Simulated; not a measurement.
hypothetical GaN (CsCl type)

```xyz
2
Lattice="2.7031 0.0000 0.0000 0.0000 2.7031 0.0000 0.0000 0.0000 2.7031" Properties=species:S:1:pos:R:3 pbc="T T T"
Ga     0.0000     0.0000     0.0000
N      1.3515     1.3515     1.3515
```

The slice is a {100} plane (indices of the conventional cell) through the point (0.000, 0.000, 0.000) (fractional), spanned by u = [100] and v = [010] in vectors of this cell: u (2.70 Å) and v (2.70 Å, at 90° to u). It covers one period; positions are fractions (u, v).

Method: PBEsol (plane waves to 420 eV, PAW, scalar-relativistic). k mesh 17×17×17. Inside the PAW spheres the values are not all-electron values, and peaks at nuclei hang on which shells count as valence. GaN was placed on the CsCl prototype; in this space group it isn't among the measured cells at hand, so it is a hypothetical phase, unless it forms under other conditions; the measured ambient cells at hand have space group No. 186 or 216. GaN was relaxed with its symmetry unable to fall.

Three fields on this plane, each scaled to ten steps between its own extremes (0 low, 9 high; the total valence density on a logarithmic scale, the potential cut 8 eV below its top; x marks points blanked near nuclei; v = 0 in the bottom row):

Map A
```
|xxxxxxxx99999xxxxxxx|
|xxxxxxxx99999xxxxxxx|
|xxxxxxx9899989xxxxxx|
|xxxxxxx8887888xxxxxx|
|xxxxxx877666778xxxxx|
|xxxxx87754445778xxxx|
|xxx987753222357789xx|
|99988753210123578899|
|99998642100012468999|
|99997642000002467999|
|99998642100012468999|
|99988753210123578899|
|xxx987753222357789xx|
|xxxxx87754445778xxxx|
|xxxxxx877666778xxxxx|
|xxxxxxx8887888xxxxxx|
|xxxxxxx9899989xxxxxx|
|xxxxxxxx99999xxxxxxx|
|xxxxxxxx99999xxxxxxx|
|xxxxxxxx99999xxxxxxx|
```

Map B
```
|xxxxxxxx03430xxxxxxx|
|xxxxxxxx14441xxxxxxx|
|xxxxxxx0345430xxxxxx|
|xxxxxxx1466641xxxxxx|
|xxxxxx046777640xxxxx|
|xxxxx03578887530xxxx|
|xxx014578898875410xx|
|00134678999998764310|
|33446788999998876443|
|34456789999999876544|
|33446788999998876443|
|00134678999998764310|
|xxx014578898875410xx|
|xxxxx03578887530xxxx|
|xxxxxx046777640xxxxx|
|xxxxxxx1466641xxxxxx|
|xxxxxxx0345430xxxxxx|
|xxxxxxxx14441xxxxxxx|
|xxxxxxxx03430xxxxxxx|
|xxxxxxxx03330xxxxxxx|
```

Map C
```
|xxxxxxxx73237xxxxxxx|
|xxxxxxxx63236xxxxxxx|
|xxxxxxx9522259xxxxxx|
|xxxxxxx7421247xxxxxx|
|xxxxxx952101259xxxxx|
|xxxxx95311011359xxxx|
|xxx975321000123579xx|
|77654211000001124567|
|33322110000000112233|
|32221000000000001222|
|33322110000000112233|
|77654211000001124567|
|xxx975321000123579xx|
|xxxxx95311011359xxxx|
|xxxxxx952101259xxxxx|
|xxxxxxx7421247xxxxxx|
|xxxxxxx9522259xxxxxx|
|xxxxxxxx63236xxxxxxx|
|xxxxxxxx73237xxxxxxx|
|xxxxxxxx73337xxxxxxx|
```

### Question
Assign the maps to these fields: electron localisation function (ELF); valence electron density; electrostatic potential energy of an electron, from the cell's mean.

### Answer
A is the electron localisation function (ELF); B is the electrostatic potential energy of an electron, from the cell's mean; C is the valence electron density.
